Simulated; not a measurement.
Hf2O3 in space group P-4m2 (No. 115; Hf on 2g, O on 1a, O on 1b, O on 1d) under volume change, plane-wave PAW PBEsol, shape and atoms relaxed at each volume.

| V (Å³/atom) | E − E(relaxed) (meV/atom) | P (GPa) |
|---|---|---|
| 11.340 | 80.1 | 24.84 |
| 11.714 | 33.7 | 15.22 |
| 12.088 | 8.0 | 7.01 |
| 12.462 | 0.0 | 0.00 |
| 12.836 | 7.2 | -5.98 |
| 13.209 | 27.2 | -11.08 |
| 13.583 | 58.2 | -15.42 |

What does a third-order Birch–Murnaghan fit give for V₀, B₀ and B′?

V₀ = 12.46 Å³/atom, B₀ = 215 GPa, B′ = 4.3.

The start of the workflow was typed in or built on a structure type; neither database checked (COD, Materials Project) lists it. Its standing as an ambient phase is unchecked. The cell was relaxed with PBEsol under the symmetry of its start; whether a distortion lowers the energy is not shown. The run is not spin-polarised. Scalar-relativistic: spin–orbit coupling is off unless named, which matters more the heavier the elements.

Potentials: the earlier of the program's two PAW sets. The files were generated under PBE; for other functionals the program regenerates the frozen cores, and for LDA and PBEsol the local potential too.
